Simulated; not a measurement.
MoAs₂:
```cif
data_As8Mo4
_chemical_formula_sum 'Mo4 As8'
_space_group_name_H-M_alt 'C2/m'
_space_group_IT_number 12
_space_group_name_Hall '-C 2y'
_cell_length_a 8.98265
_cell_length_b 3.26033
_cell_length_c 7.63153
_cell_angle_alpha 90.000
_cell_angle_beta 119.143
_cell_angle_gamma 90.000
loop_
_space_group_symop_operation_xyz
  'x, y, z'
  '-x, -y, -z'
  '-x, y, -z'
  'x, -y, z'
  'x+1/2, y+1/2, z'
  '-x+1/2, -y+1/2, -z'
  '-x+1/2, y+1/2, -z'
  'x+1/2, -y+1/2, z'
loop_
_atom_site_label
_atom_site_type_symbol
_atom_site_symmetry_multiplicity
_atom_site_Wyckoff_symbol
_atom_site_fract_x
_atom_site_fract_y
_atom_site_fract_z
_atom_site_occupancy
Mo1 Mo 4 i 0.34670 0.00000 0.29892 1
As1 As 4 i 0.14592 0.50000 0.03232 1
As2 As 4 i 0.09794 0.00000 0.39308 1
```
(The calculation used a cell of 6 atoms; values per cell refer to that cell.)

Relaxed at zero pressure with the unnamed program at the LDA level (PAW).

Task: The volume is lowered by 3 % and shape and atoms relax at that volume. What pressure results, and how do the axes share the change?

Result: 5.3 GPa; a -0.9 %, b -1.3 %, c -0.9 %; the energy rises by 8 meV/atom.

Task: Give the new structure.

Result: 
Space group C2/m (No. 12); a = 8.9058 Å, b = 3.2182 Å, c = 7.5649 Å, α = γ = 90.00°, β = 119.15°

| atom | site | symmetry | x | y | z |
|---|---|---|---|---|---|
| Mo | 4i | m | 0.3464 | 0.0000 | 0.2990 |
| As | 4i | m | 0.1451 | 0.5000 | 0.0316 |
| As | 4i | m | 0.0983 | 0.0000 | 0.3918 |

The phase is kept; no other phase was compared at this pressure.

The workflow started from a Materials Project entry (that database holds measured and hypothetical structures alike); the Crystallography Open Database copy checked does not list it. COD files the formula under space group No. 5. Whether it is the stable phase at ambient conditions was not checked. The cell was relaxed with LDA under the symmetry of its start; whether a distortion lowers the energy is not shown. The run is not spin-polarised.

Potentials: the later of the program's two PAW sets.
